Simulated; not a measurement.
A starting guess for SiW₃:

```
CELL_PARAMETERS angstrom
      0.00000     3.40746     3.40746
      3.40746     0.00000     3.40746
      3.40746     3.40746     0.00000
ATOMIC_POSITIONS crystal
  Si 0.00000 0.00000 0.00000
  W  0.50000 0.50000 0.50000
  W  0.25000 0.25000 0.25000
  W  0.75000 0.75000 0.75000
```

Q: What pressure does PBE (plane waves, PAW) find here?

A: -38.4 GPa.

Q: Cell and atoms are relaxed under the start's symmetry. What changes?

A: The volume shrinks by 23.0 % and the energy changes by -703 meV/atom; space group Fm-3m. Structure at the end of this first relaxation, on a coarse k-mesh:
```
CELL_PARAMETERS angstrom
      0.00000     3.12251     3.12251
      3.12251     0.00000     3.12251
      3.12251     3.12251     0.00000
ATOMIC_POSITIONS crystal
  Si 0.00000 0.00000 0.00000
  W  0.50000 0.50000 0.50000
  W  0.25000 0.25000 0.25000
  W  0.75000 0.75000 0.75000
```

The cell is a constructed one: a structure type filled with these elements; neither database checked (COD, Materials Project) lists it. Whether it is the stable phase at ambient conditions was not checked. Symmetry was held in the PBE relaxation; its stability against distortions is not shown here. The run is not spin-polarised. Spin–orbit coupling is left out wherever it is not named.

Potentials: the later of the program's two PAW sets.
